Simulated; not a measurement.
GeAs (layered, SiAs type, space group C2/m)

```yaml
crystal:
  lattice:
    - [7.61530, -1.91200, 0.00000]
    - [7.61530, 1.91200, 0.00000]
    - [-1.52281, 0.00000, 9.26870]
  atoms:
    - { symbol: Ge, position: [0.62608, 0.62608, 0.92635] }
    - { symbol: Ge, position: [0.37392, 0.37392, 0.07365] }
    - { symbol: Ge, position: [0.74763, 0.74763, 0.78416] }
    - { symbol: Ge, position: [0.25237, 0.25237, 0.21584] }
    - { symbol: Ge, position: [0.06928, 0.06928, 0.58899] }
    - { symbol: Ge, position: [0.93072, 0.93072, 0.41101] }
    - { symbol: As, position: [0.02956, 0.02956, 0.83608] }
    - { symbol: As, position: [0.97044, 0.97044, 0.16392] }
    - { symbol: As, position: [0.35151, 0.35151, 0.80756] }
    - { symbol: As, position: [0.64849, 0.64849, 0.19244] }
    - { symbol: As, position: [0.66321, 0.66321, 0.53800] }
    - { symbol: As, position: [0.33679, 0.33679, 0.46200] }
```

The slice is a (100) plane (indices of the conventional cell) through the point (0.648, 0.648, 0.192) (fractional), spanned by u = [1 -1 0] and v = [001] in vectors of this cell: u (3.82 Å) and v (9.39 Å, at 90° to u). It covers one period; positions are fractions (u, v).

All values below come from PBEsol (plane waves to 420 eV, PAW, scalar-relativistic). k mesh 7×7×3. Inside the PAW spheres the values are not all-electron values, and peaks at nuclei hang on which shells count as valence. This is the known layered structure of GeAs; the cell is the computed one, relaxed with its symmetry unable to fall.

**Question.** Sketch the electron localisation function (ELF) on this plane as a map.

**Answer.** 
```tsv
v \ u	0.00	0.15	0.31	0.46	0.62	0.77	0.92
0.94	0.44	0.57	0.43	0.15	0.25	0.53	0.50
0.84	0.60	0.56	0.23	0.04	0.09	0.44	0.59
0.75	x	0.30	0.41	0.16	0.28	0.38	x
0.66	0.43	0.43	0.33	0.16	0.21	0.44	0.43
0.56	0.28	0.17	0.07	0.09	0.07	0.10	0.25
0.47	0.47	0.43	0.36	0.34	0.35	0.38	0.46
0.38	x	0.56	0.66	0.40	0.52	0.65	x
0.28	0.61	0.71	0.57	0.13	0.29	0.68	0.66
0.19	0.32	0.22	0.07	0.02	0.03	0.14	0.29
0.09	0.72	0.68	0.40	0.08	0.17	0.61	0.71
0.00	x	0.50	0.58	0.21	0.38	0.64	x
```

Values: electron localisation function (ELF). Points within 0.5 Å of a nucleus are blanked (x), as the pseudised field means little there.
